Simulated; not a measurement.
# Band gaps by level of theory, and what hangs on them

Gaps differ from one level of theory to the next, and quantities that depend exponentially on the gap inherit the difference many times over.

3C-SiC is included as a familiar case. T = 400 K, k_BT = 0.03447 eV. HSE06 is the comparison here, not the truth.

**Data**

Methods, by column: the PBE gap: PBE, on the PBE cell; the HSE06 gap: HSE06, on the PBE cell. The D3 dispersion term is added in values of the rows SiO2 (CdI2 type), MoS2.

Model: opening = HSE06 − PBE; ratio = HSE06/PBE; n_i ∝ exp(−E_g/2k_BT), so decades = opening/(2k_BT ln 10); edge shift = 1239.8 nm × (1/first gap − 1/last gap).

| crystal | PBE gap (eV) | HSE06 gap (eV) | opening (eV) | ratio | change in n_i (decades) | edge shift (nm) |
|---|---|---|---|---|---|---|
| SiO2 (CdI2 type) | 6.14 | 8.12 | 1.980 | 1.32 | 12.5 | 49.2 |
| MoS2 (R3m) | 0.76 | 1.30 | 0.540 | 1.71 | 3.4 | 678 |
| La2O3 (P-3m1) | 3.83 | 5.29 | 1.460 | 1.38 | 9.2 | 89.3 |
| sapphire (α-Al2O3) | 5.85 | 7.69 | 1.840 | 1.31 | 11.6 | 50.7 |
| 3C-SiC, reference | 1.37 | 2.24 | 0.870 | 1.64 | 5.5 | 351 |

Started from generated or typed cells, with no claim that the phase is known: SiO2 (CdI2 type). Runs started from generated or typed cells of the structure named: 3C-SiC. Spin–orbit coupling is left out unless named; it moves the gap of MoS2, La2O3 by under 0.05 eV.

**Worked example**

Arithmetic for SiO2 (CdI2 type):

gap opening: 8.12 − 6.14 = 1.980 eV; ratio: 8.12/6.14 = 1.32; change in n_i: 1.980/(2 × 0.03447 × 2.3026) = 12.5 decades; edge shift: 1239.8/6.14 − 1239.8/8.12 = 49.2 nm.

**Result**

By gap opening (highest first): SiO2 (CdI2 type) (1.980 ± 0.099) ≈ sapphire (1.840 ± 0.099), La2O3 (1.460 ± 0.099), 3C-SiC (0.870 ± 0.099), MoS2 (0.540 ± 0.099). The ± follows from allowances picked for this note (PBE gap 0.07 eV, HSE06 gap 0.07 eV), carried to first order and added in quadrature; ≈ joins neighbours closer than their two ± added in quadrature. At the edge of that rule, so that a last digit could turn the call: SiO2 (CdI2 type) and sapphire.

**Caveats**

All gaps of a row belong to one cell; the dearer levels use coarser meshes. Where several phases of a formula are at hand, those over 0.1 eV/atom above the lowest were not drawn (by r²SCAN where it compared them, else by the largest value; a layered or molecular lowest phase counts only with a dispersion term); other phases could lie lower still. Crystals of Pb, Bi, Tl or Hg, those whose gap spin–orbit coupling moves by over 0.3 eV, and those of Te, I or Sb with no such test at hand were not drawn. Rows were sampled with a lean to familiar crystals, related or not, whatever their agreement with measurement; tables with many equal figures were not kept. Limits of the draw: first gap over 0.2 eV; no magnets, V to Ni, Ru, Rh, Os or Ir; no unfamiliar magnets, and cubic perovskites only if shown or known to be stable. As a rule kept out of such tables: 4f compounds, open-shell compounds run without a Hubbard term, cells found unstable in the tests at hand, cells close to a higher symmetry, and runs set to a pressure or over 12 % in volume from the crystal's fullest run.
